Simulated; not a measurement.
A run. Input:

Input:
```yaml
crystal:
  lattice:
    - [2.6839392646, 0.0, 0.0]
    - [0.0, 2.6839392646, 0.0]
    - [0.0, 0.0, 3.5664328342]
  atoms:
    - { symbol: Ni, position: [0.5, 0.5, 0.5] }
    - { symbol: Pt, position: [0.0, 0.0, 0.0] }
kpoints:
  mp_grid: { grid: [15, 15, 12] }
  band_path:
    path:
      - [[0.0, 0.0, 0.0], [0.0, 0.5, 0.0], [0.5, 0.5, 0.0], [0.0, 0.0, 0.0], [0.0, 0.0, 0.5], [0.0, 0.5, 0.5], [0.5, 0.5, 0.5], [0.0, 0.0, 0.5]]  # Γ-X-M-Γ-Z-R-A-Z
      - [[0.0, 0.5, 0.0], [0.0, 0.5, 0.5]]  # X-R
      - [[0.5, 0.5, 0.0], [0.5, 0.5, 0.5]]  # M-A
    npoints: 12
basis: { xc_grid: 2 }
hamiltonian:
  xc: pbesol
  pseudopotentials: { kind: paw }
magnetization: { spin_polarized: true }
scf:
  n_extra_bands: 9
  convergence: { dr2_threshold: 0.0000000001 }
  occupations: { method: gaussian, width: 0.1 }
checkpoint: { write: metal.run }
output:
  forces: true
  stress: true
  eigenvalues: true
  cutoff_correction: 700 eV
  dos:
    e_range: [-15.0, 12.0]
    de: 0.05
    nscf_kmesh: { grid: [23, 23, 17] }
    projected: { site_lists: { cell: [Ni, Pt] } }
```

Output (shortened):

```
Pseudopotential: Ni, paw, valence charge 18
Pseudopotential: Pt, paw, valence charge 18
Functional definition: PBEsol
Crystal: 2 atoms, lattice volume = 25.691 Å³
Basis set: ecut = 420 eV, 511 PW (Γ), exchange–correlation on 36×36×48 points (8 copies of the dense FFT grid, shifted against one another)
Bands: 27, of which v1, the nominal top of the filled ones, is band 18 counted from 1 (17 counted from 0)
Symmetry: 16 space group operations
Space group: P4/mmm (ITA 123), of the structure as read, at distance tolerance 3.0e-5 Å
k-points: 252 of 2700
SCF iter   1: F=—  HF=-18188.171490 eV  |F-HF|=—  |Δ(HF+E_count)|=         —  Δρ=5.73e-2 (↑4.60e-2 ↓5.73e-2)  dr2=2.28e0  dr2_m=1.87e-1  M=1.181 μB ∫|m|=1.213 μB  β_m=0.30  ethr=3.10e-3  ⟨swp⟩=5.0  Hψ=53815  notcnv=0  defer=163
Mixer restart at iter 1: flushing history
preconditioner: auto → none
SCF iter   2: F=—  HF=-18188.260252 eV  |F-HF|=—  |Δ(HF+E_count)|=   8.88e-2  Δρ=3.87e-2 (↑3.52e-2 ↓3.87e-2)  dr2=1.82e0  dr2_m=7.04e-3  M=0.984 μB ∫|m|=1.021 μB  β_m=0.48  ethr=3.10e-3  ⟨swp⟩=2.0  Hψ=20699  notcnv=0  defer=1230
SCF iter   3: F=—  HF=-18189.202495 eV  |F-HF|=—  |Δ(HF+E_count)|=   9.42e-1  Δρ=7.17e-2 (↑1.99e-2 ↓7.17e-2)  dr2=1.58e0  dr2_m=2.47e-1  M=1.269 μB ∫|m|=1.338 μB  β_m=0.39  ethr=3.10e-3  ⟨swp⟩=3.0  Hψ=25444  notcnv=0  defer=1243
SCF iter   4: F=—  HF=-18188.854718 eV  |F-HF|=—  |Δ(HF+E_count)|=   3.48e-1  Δρ=1.22e-2 (↑1.22e-2 ↓8.43e-3)  dr2=5.95e-2  dr2_m=4.99e-3  M=1.079 μB ∫|m|=1.141 μB  β_m=0.67  ethr=3.10e-3  ⟨swp⟩=2.0  Hψ=20716  notcnv=0  defer=1241
SCF iter   5: F=—  HF=-18188.973646 eV  |F-HF|=—  |Δ(HF+E_count)|=   1.19e-1  Δρ=7.67e-3 (↑7.67e-3 ↓6.53e-3)  dr2=2.70e-2  dr2_m=2.42e-4  M=1.096 μB ∫|m|=1.171 μB  β_m=0.58  ethr=1.65e-4  ⟨swp⟩=2.2  Hψ=26749  notcnv=0  defer=1257
SCF iter   6: F=—  HF=-18188.970587 eV  |F-HF|=—  |Δ(HF+E_count)|=   3.06e-3  Δρ=6.75e-3 (↑2.33e-3 ↓6.75e-3)  dr2=4.25e-3  dr2_m=4.72e-3  M=1.061 μB ∫|m|=1.138 μB  β_m=0.68  ethr=7.49e-5  ⟨swp⟩=2.1  Hψ=21054  notcnv=0  defer=1249
SCF iter   7: F=—  HF=-18188.971241 eV  |F-HF|=—  |Δ(HF+E_count)|=   6.54e-4  Δρ=6.53e-3 (↑1.56e-3 ↓6.53e-3)  dr2=6.37e-3  dr2_m=3.63e-3  M=1.053 μB ∫|m|=1.130 μB  β_m=0.84  ethr=1.18e-5  ⟨swp⟩=1.0  Hψ=13608  notcnv=0  defer=1249
SCF iter   8: F=—  HF=-18188.971636 eV  |F-HF|=—  |Δ(HF+E_count)|=   3.95e-4  Δρ=3.77e-3 (↑1.00e-3 ↓3.77e-3)  dr2=2.72e-3  dr2_m=1.15e-3  M=1.052 μB ∫|m|=1.129 μB  β_m=0.92  ethr=1.18e-5  ⟨swp⟩=1.0  Hψ=13616  notcnv=0  defer=1249
SCF iter  16: F=-18188.971601 eV  HF=-18188.971601 eV  |F-HF|=3.64e-12  |Δ(HF+E_count)|=  3.64e-12  Δρ=4.68e-8 (↑7.81e-9 ↓4.68e-8)  dr2=7.52e-13  dr2_m=1.14e-13  M=1.054 μB ∫|m|=1.130 μB  ethr=1.00e-12  ⟨swp⟩=7.5  Hψ=56509  notcnv=0
SCF 1 converged in 16 iterations: F = -18188.971601 eV  dr2 = 7.52e-13
NSCF: frozen V_eff on 111 k-points
NSCF: frozen V_eff on 702 k-points
SCF converged after 16 iterations
Magnetization: 1.0540 μB (18.5270 up, 17.4730 down)
Absolute magnetization: 1.1305 μB (∫|ρ↑−ρ↓|, with the PAW one-centre terms)
Spin contamination: 0.0093 ħ² per cell (⟨S²⟩ above its minimum at these occupations)
Per-site moments (μB) at R_I (Å): [(0.7326409611376514, 1.0742141366271574), (0.35015604330594124, 1.0742141366271574)]
Free energy (F): -18188.971601 eV
Harris-Foulkes:  -18188.971601 eV  (|F-HF|=3.64e-12)
Internal energy: -18188.956407 eV  (E = F + TS)
E sigma→0 (E₀):  -18188.964004 eV
Entropy (-TS):   -0.015194 eV (-7.597 meV/atom)
Estimated correction to a cutoff of 700 eV: -0.004360 eV
Fermi energy:    21.305156 eV
--- Per-component energies (eV) ---
  E_band       = -392.996058
  E_kinetic    = 921.078518
  E_local      = -4954.572342  (includes V_loc(G=0)·N_el)
  E_nonlocal   = 841.124325
  E_hartree    = 2014.317695
  E_xc         = -345.246828
  E_vxc        = -412.302527  (∫ρ·V_xc dr)
  E_paw        = -10912.587248  (= ΣΔE_a)
  E_vpaw       = -816.960077  (= ΣTr[D̂ρ^β])
  E_aug_tail   = 0.000694  (compensation charges beyond the density's cutoff)
  E_ewald      = -5753.555491
  E_core_change = 0.484270  (= ΣΔE_core)
  E_smearing   = -0.015194  (= −TS)
  E_closure    =  0.000000  (closes the sum)
  Σ components = -18188.971601   (vs F -18188.971601, Δ=0.00e0)
  [band-id]    e_kinetic+e_local+e_nonlocal+2·e_hartree+e_vxc+e_vpaw+e_augmentation_tail = -392.996020   (vs E_band -392.996058, Δ=3.75e-5)
--- Forces (eV/Å), atoms counted from 1 ---
  atom   1  Ni     0.00000000     0.00000000     0.00000000
  atom   2  Pt     0.00000000     0.00000000     0.00000000
  max |Σ_I F_I| component: 0.0 eV/Å
--- Stress (GPa, compression-positive) ---
        0.032854       0.000000       0.000000
        0.000000       0.032854       0.000000
        0.000000       0.000000      -0.008874
  P = ⅓ Tr σ = 0.0189 GPa (0.189 kbar)
--- Band table (eV; the first three rows and the last of 504) ---
  k-point 0 ↑: bands = ["-81.9572", "-77.3842", "-42.5458", "-42.4421", "-42.4421", "-31.5358", "-31.4420", "-31.4420", "11.3278", "14.9721", "15.0273", "18.1095", "18.1095", "18.9855", "19.6086", "20.1673", "21.1178", "21.2319", "21.2319", "24.1617", …
  k-point 1 ↑: bands = ["-81.9572", "-77.3842", "-42.5457", "-42.4420", "-42.4420", "-31.5369", "-31.4420", "-31.4420", "11.4224", "14.9968", "15.0659", "18.1426", "18.1426", "18.9459", "19.6287", "20.1292", "21.0942", "21.1419", "21.1419", "23.6949", …
  k-point 2 ↑: bands = ["-81.9572", "-77.3842", "-42.5457", "-42.4420", "-42.4420", "-31.5398", "-31.4420", "-31.4420", "11.6981", "15.0668", "15.1733", "18.2419", "18.2419", "18.8355", "19.6871", "20.0195", "20.8929", "20.8929", "21.0265", "22.5992", …
  k-point 251 ↓: bands = ["-81.0519", "-77.1423", "-41.6399", "-41.6251", "-41.6251", "-31.5155", "-31.5154", "-31.2220", "15.1574", "16.3795", "16.4207", "18.4959", "18.9817", "19.0122", "20.1021", "20.3995", "21.2852", "22.3120", "28.1119", "28.6101", …
```

Cost: very roughly 80 core-seconds on shared cores.

The first step of the workflow began from a Materials Project structure, measured or hypothetical; the Crystallography Open Database copy checked does not list it. With Ni and Pt taken as one species the cell has the higher symmetry I4/mmm, so it may be an ordered model of a mixed-site phase. Whether it is the stable phase at ambient conditions was not checked. Symmetry was held in the PBEsol relaxation; its stability against distortions is not shown here. The run started spin-polarised, from site moments left out of the input above, and ended ferromagnetic. That order was chosen from 5 collinear starts compared on coarse meshes (ties went to the first, and starts can fall back to one state), not a proven ground state. Scalar-relativistic: spin–orbit coupling is off unless named, which matters more the heavier the elements.

Potentials: the later of the program's two PAW sets.

The program is a plane-wave DFT code.
